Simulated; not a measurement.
## Varying the input for SrAs2Ru2

All trials start from this input:

```yaml
crystal:
  lattice:
    - [-2.0874049957, 2.0874049957, 5.7004824007]
    - [2.0874049957, -2.0874049957, 5.7004824007]
    - [2.0874049957, 2.0874049957, -5.7004824007]
  atoms:
    - { symbol: Sr, position: [0.0, 0.0, 0.0] }
    - { symbol: As, position: [0.64322202, 0.64322202, 0.0] }
    - { symbol: As, position: [0.35677798, 0.35677798, 0.0] }
    - { symbol: Ru, position: [0.25, 0.75, 0.5] }
    - { symbol: Ru, position: [0.75, 0.25, 0.5] }
basis:
  ecutwfc: 420
kpoints:
  mp_grid: { grid: [6, 6, 6] }
hamiltonian:
  xc: pbe
scf:
  occupations: { method: gaussian, width: 0.1 }
output:
  forces: true
  stress: true
  eigenvalues: true
```

Command:

```bash
dft run input.yaml --threads 1 --pin off --max-ram 1331MiB --backend cpu --events-out ev --progress --plain --runs-dir out
```

The run converges in 9 SCF iterations on 30 irreducible k-points: pressure 2.27 GPa, largest force 0.386 eV/Å, no gap.

The inputs are trials, many of them unsound on purpose. Their numbers show the effect of the settings and aren't properties of the material. Each trial's input is given as a difference from the reference's; energies are extrapolated to zero smearing where there is one, and pressure is positive in compression.

Trial 1:

```diff
 kpoints:
-  mp_grid: { grid: [6, 6, 6] }
+  mp_grid: { grid: [3, 5, 4] }
 hamiltonian:
-  xc: pbe
+  xc: lda
 scf:
+  n_extra_bands: 12
```

The run converges in 7 SCF iterations on 31 irreducible k-points: pressure -5.63 GPa, largest force 0.183 eV/Å, no gap. It warns that the mesh lowers the symmetry.

Trial 2:

```diff
 basis:
-  ecutwfc: 420
+  ecutwfc: "8 Ha"
 hamiltonian:
+  dispersion: none
```

The run converges in 8 SCF iterations on 30 irreducible k-points: pressure 3.40 GPa (unreliable at so low a cutoff), largest force 0.437 eV/Å (unreliable too), no gap. It warns that the cutoff lies under the recommended one, 420 eV for these potentials.

Trial 3:

```diff
 basis:
+  xc_grid: 3
 kpoints:
-  mp_grid: { grid: [6, 6, 6] }
+  mp_grid: { grid: [6, 1, 4] }
 hamiltonian:
-  xc: pbe
+  xc: pbesol
 scf:
-  occupations: { method: gaussian, width: 0.1 }
+  occupations: { method: methfessel_paxton }
+  lower_state_search: "off"
 output:
-  stress: true
+  stress: false
```

The run converges in 8 SCF iterations on 14 irreducible k-points: largest force 0.315 eV/Å, no gap. It warns that the mesh lowers the symmetry.

Trial 4:

```diff
 basis:
-  ecutwfc: 420
+  ecutwfc: 60
 hamiltonian:
+  hubbard: { sites: [{ species: Ru, l: d, u_eff: 4.3 }] }
 scf:
-  occupations: { method: gaussian, width: 0.1 }
+  occupations: { method: gaussian, width: -0.1 }
+  mixing: { ndim: 20 }
+  max_iter: 100
```

The program refuses the input:

```text
Error: invalid value for `scf.occupations.width`: must be finite and ≥ 0; got -0.1 eV
```

Next try, with these keys changed back:

```diff
 scf:
-  occupations: { method: gaussian, width: -0.1 }
+  occupations: { method: gaussian, width: 0.1 }
```

It warns that the cutoff lies under the recommended one, 420 eV for these potentials. The SCF settles after 21 iterations, but the program refuses the result:

```text
Error: refused after 21 iterations: one_centre_occupation = 2.56e0 (threshold 2.00e0); read on the Ru atom at site 4 (counted from 0), in its partial waves of l = 1. The loop had accepted its state. The figure is how many electrons the atom's PAW partial-wave expansion lays in one spin orbital inside its sphere …
```

Trial 5:

```diff
 kpoints:
-  mp_grid: { grid: [6, 6, 6] }
+  mp_grid: { grid: [2, 2, 2] }
 hamiltonian:
-  xc: pbe
+  xc: pbesol
+  hubbard: { sites: [{ species: Ru, l: d, u: 5.1, j: 0.44 }] }
+  dispersion: rvv10
 scf:
-  occupations: { method: gaussian, width: 0.1 }
+  occupations: { method: fixed }
+  max_iter: 85
```

The program refuses the input:

```text
Error: inconsistent input (hamiltonian.dispersion, hamiltonian.xc): `dispersion: rvv10` has no transferable b for PBE exchange — Sabatini et al. (2013) fitted b=6.3 to rPW86, and the PBE refits of Peng & Perdew (2017) are task-dependent (b=6.6 S22 / b=10.0 layered). Use `xc: {exchange: rpw86 …
```

Next try, with these keys changed back:

```diff
 hamiltonian:
-  dispersion: rvv10
```

The run converges in 10 SCF iterations on 4 irreducible k-points: pressure -6.04 GPa, largest force 0.391 eV/Å, no gap. It warns that bands overlap at the filling; that the bands looked metallic on the way. Under a U the state reached may not be the lowest.

Trial 6:

```diff
 basis:
-  ecutwfc: 420
+  ecutwfc: "31 Ry"
```

The run converges in 9 SCF iterations on 30 irreducible k-points: energy 0.02 meV per atom below the reference, pressure 2.27 GPa, largest force 0.386 eV/Å, no gap.

Trial 7:

```diff
 hamiltonian:
+  dispersion: d3bj
```

The run converges in 9 SCF iterations on 30 irreducible k-points: pressure -1.48 GPa, largest force 0.381 eV/Å, no gap.

Trial 8:

```diff
 kpoints:
-  mp_grid: { grid: [6, 6, 6] }
+  mp_grid: { grid: [2, 2, 2] }
 scf:
-  occupations: { method: gaussian, width: 0.1 }
+  occupations: { method: fermi_dirac, width: "300 K" }
 output:
-  forces: true
-  stress: true
+  forces: false
+  stress: false
```

The run converges in 8 SCF iterations on 4 irreducible k-points: energy 40.9 meV per atom below the reference, no gap.

Trial 9 (origin moved):

```diff
 crystal:
   atoms:
-    - { symbol: Sr, position: [0.0, 0.0, 0.0] }
-    - { symbol: As, position: [0.64322202, 0.64322202, 0.0] }
-    - { symbol: As, position: [0.35677798, 0.35677798, 0.0] }
-    - { symbol: Ru, position: [0.25, 0.75, 0.5] }
-    - { symbol: Ru, position: [0.75, 0.25, 0.5] }
+    - { symbol: Sr, position: [0.321, 0.029, 0.884] }
+    - { symbol: As, position: [0.96422202, 0.67222202, 0.884] }
+    - { symbol: As, position: [0.67777798, 0.38577798, 0.884] }
+    - { symbol: Ru, position: [0.571, 0.779, 1.384] }
+    - { symbol: Ru, position: [1.071, 0.279, 1.384] }
 hamiltonian:
-  xc: pbe
+  xc: pw92
```

The run converges in 10 SCF iterations on 30 irreducible k-points: pressure -5.52 GPa, largest force 0.156 eV/Å, no gap.

Trial 10:

```diff
 kpoints:
-  mp_grid: { grid: [6, 6, 6] }
+  mp_grid: { grid: [3, 2, 7] }
 hamiltonian:
-  xc: pbe
+  xc: lda
```

The run converges in 8 SCF iterations on 22 irreducible k-points: pressure -5.82 GPa, largest force 0.139 eV/Å, no gap. It warns that the mesh lowers the symmetry.

Trial 11:

```diff
 basis:
+  precision: f64
 kpoints:
-  mp_grid: { grid: [6, 6, 6] }
+  mp_grid: { grid: [2, 2, 2] }
 scf:
-  occupations: { method: gaussian, width: 0.1 }
+  occupations: { method: fermi_dirac, width: 0.33 }
+  max_iter: 300
```

The run converges in 8 SCF iterations on 4 irreducible k-points: energy 38.4 meV per atom below the reference (the smearing is far too wide for the extrapolation to zero width), pressure 1.81 GPa, largest force 0.497 eV/Å, no gap.

Trial 12 (atom left out):

```diff
 crystal:
   atoms:
-    - { symbol: Ru, position: [0.25, 0.75, 0.5] }
 basis:
-  ecutwfc: 420
+  ecutwfc: 170
```

The run converges in 10 SCF iterations on 30 irreducible k-points: pressure -0.26 GPa (unreliable at so low a cutoff), largest force 0.567 eV/Å (unreliable too), no gap. It warns that the cutoff lies under the recommended one, 420 eV for these potentials.

Cost: 13 of the runs behind this (inputs of 4 to 5 atoms; 1 unconverged or failed) lasted 2.6 to 15 s of wall time each (median 8.6 s), on one thread (processor not recorded). For example: PBE single point (6 runs, 4 to 5 atoms), 2.6 to 15 s each; PBEsol single point (5 atoms), 7.1 s; PBEsol+U single point (5 atoms), 7.9 s; PBE+D3(BJ) single point (5 atoms), 14 s; LDA single point (3 runs, 5 atoms), 10 to 15 s each. The times give a sense of scale, and aren't a controlled comparison. The program was a development build.
